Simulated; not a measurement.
## Ca$_{3}$BiN: computed property card

Ca3BiN (anti-perovskite, Pm-3m), a = b = c = 4.9117 Å, α = β = γ = 90.00°.

Space group Pm-3m (No. 221), anti-perovskite; conventional cell a = 4.9117 Å, b = 4.9117 Å, c = 4.9117 Å, α = 90.00°, β = 90.00°, γ = 90.00°.

Method: DFT-PBE with PAW potentials. The cell and atoms are relaxed at this level. Other levels are named where they apply.

### Cell and energy

- Volume per atom: 23.70 Å³
- Density: 4.81 g/cm³
- Formation energy from the elements (no fitted shifts): -98 kJ/mol of atoms

### Electronic structure

* **Band gap**: 0.39 eV (direct)
* **Valence-band maximum**: at Γ
* **Conduction-band minimum**: at Γ
* **Electron effective mass, band 1 of 2 at the edge**: 0.88 along [100], 0.24 along [110], 0.14 along [111] (mₑ)
* **Electron effective mass, band 2 of 2 at the edge**: 0.077 along [100], 0.099 along [110], 0.14 along [111] (mₑ)
* **Hole effective mass, band 1 of 3 at the edge**: 0.34 along [100], 0.34 along [110], 0.17 along [111] (mₑ)
* **Hole effective mass, band 2 of 3 at the edge**: 0.34 along [100], 0.13 along [110], 0.17 along [111] (mₑ)
* **Hole effective mass, band 3 of 3 at the edge**: 0.049 along [100], 0.064 along [110], 0.070 along [111] (mₑ)

### Mechanics

- Bulk modulus (Birch–Murnaghan fit) = 54.2 GPa
- Pressure derivative B′ = 4.2

The workflow started from an entry of the Crystallography Open Database (COD). Its standing as an ambient phase is unchecked. The PBE relaxation kept the symmetry of its start; its stability against distortions is not shown here. The references are the lowest solids computed at this level, not always the standard phases (solids in place of the gases). Scalar-relativistic: spin–orbit coupling is off unless named, which matters more the heavier the elements.

Potentials: the later of the program's two PAW sets.
